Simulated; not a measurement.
Values for one crystal, relaxed and computed with PBEsol in a plane-wave PAW code; other levels are named.

Volume per atom: 58.19 Å³
Electronic character: metallic (no gap)
Hill bulk and shear moduli: 9.1 and 6.2 GPa
Pressure derivative B′: 2.7
Highest zone-centre frequency (two-atom cell): 79 cm⁻¹
Mechanical stability: stable (all eigenvalues of C positive)
Poisson's ratio: 0.22

**Question.** Which of these materials gives this?
(A) Sn, diamond
(B) Bi, hcp (Mg type)
(C) Ba, nearly bcc (W type)
(D) Al, hcp (Mg type)

**Answer.** C, Ba, nearly bcc (W type)

Space group Cmcm (nearly bcc (W type)), with two atoms in the primitive cell. Ideal bcc has one atom in its primitive cell and so no optical modes: the frequency above belongs to a zone-boundary mode of bcc, folded to the zone centre by the doubled cell. The cell lies within 0.08 Å of space group Im-3m (bcc (W type)), so the lower symmetry may be a remainder of the relaxation. The PBEsol relaxation kept the symmetry of its start; of distortions, only those at the zone centre were tested. As this level gives no gap, shear constants depend on the k-mesh and smearing (Fermi–Dirac, 0.1 eV here). As this level gives no gap, phonon frequencies hold no LO–TO term and depend on the k-mesh and smearing (Fermi–Dirac, 0.1 eV here). Spin–orbit coupling is left out wherever it is not named.

Potentials: the later of the program's two PAW sets.
